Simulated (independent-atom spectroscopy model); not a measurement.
Calculated for a thin film: kinematic factor at the mean atomic weight, Rutherford cross section in the laboratory frame with L'Ecuyer screening, area = atoms × cross section. Energy loss, isotope splitting and nuclear resonances are left out, resolution is ideal, and atoms about as light as the ion give no peak. Conditions: 0.3 MeV ¹H ions, scattering angle 120°.

Q: Which composition gives this spectrum?

```
energy (keV)  relative intensity
       226.6                 3.1
       285.0                88.8
       293.6               100.0
```

In this model the signal per atom, relative to the largest, is 0.00763 for the peak at 226.6, 0.222 for the peak at 285.0, 1.00 for the peak at 293.6.

A. Ce₃Co₁₁B₄
B. Ce₂Co₇B₃
C. CeCo₃B₂
D. CeCo₄B₄

A: D. Assignments: 226.6 B, 285.0 Co, 293.6 Ce. Intensity over signal per atom gives B 3.1/0.00763 ≈ 400, Co 88.8/0.222 ≈ 400, Ce 100.0/1.00 ≈ 100, in the ratio 4 : 4 : 1.
